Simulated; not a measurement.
Hf3Te2 and its competing phases

Level of theory: DFT PBE, scalar-relativistic, plane waves, PAW. All cells share a 420 eV cutoff and Γ-centred k meshes spaced at most about 0.3 Å⁻¹ (about 0.25 or finer for metals, 2π included). No spin polarisation.

Energies over the elements count from the elements' standard structures at the same level, with no fitted energy shifts.

These are static total energies at zero pressure. Weakly bound directions are ill-defined at this level, which has no dispersion term (I4/mmm), and this can change margins and order among such cells. Spin–orbit coupling, which can matter for Hf and Te, is left out. The reference form of Te is held partly by dispersion forces, which this level lacks.

The competitors are the elements and 6 reference phases of this chemical system (from databases or known types: Hf2Te, Hf2Te3, Hf3Te2, HfTe2, HfTe3, HfTe5), relaxed at the same level; other known phases may be missing.

The candidate was reached from: random cell.

```
Hf Te
1.0
     6.17100    0.00000    0.00000
    -3.08550    5.34424    0.00000
     0.00000    0.00000    3.79795
Hf Te
3 2
Direct
  0.70680 0.00000 0.00000
  0.00000 0.70680 0.00000
  0.29320 0.29320 0.00000
  0.33333 0.66667 0.50000
  0.66667 0.33333 0.50000
```

Q: Where does it stand against these competitors?

A: Not the lowest form: another structure of the same formula lies lower. Its formation energy is -0.178 eV/atom. The lowest competing phase at this composition is this:

```csv
phase,space group,source,share of atoms,ΔE_f (eV/atom)
Hf3Te2,I4/mmm (No. 139),Materials Project,1.0000,-0.601
```

The candidate lies 0.42 eV/atom above this phase. The candidate matches no cell in the subsets of the Crystallography Open Database and the Materials Project at hand. A phase this far over the hull is unlikely to be made.
